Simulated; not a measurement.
In PBE in a plane-wave PAW code, F in the monoclinic phase (C2/c; F on 8f) relaxes to a = 6.100 Å, b = 3.752 Å, c = 6.883 Å, β = 93.0°.

The Kohn–Sham gap is 3.13 eV (direct). The valence maximum lies at Γ and the conduction minimum at Γ.

The PBE relaxation kept the symmetry of its start. The substance is a gas or liquid at ambient conditions; this is its low-temperature solid. A crystal of weakly bound molecules computed without a dispersion correction: the cell and the soft elastic constants depend strongly on that.

Potentials: the later of the program's two PAW sets.
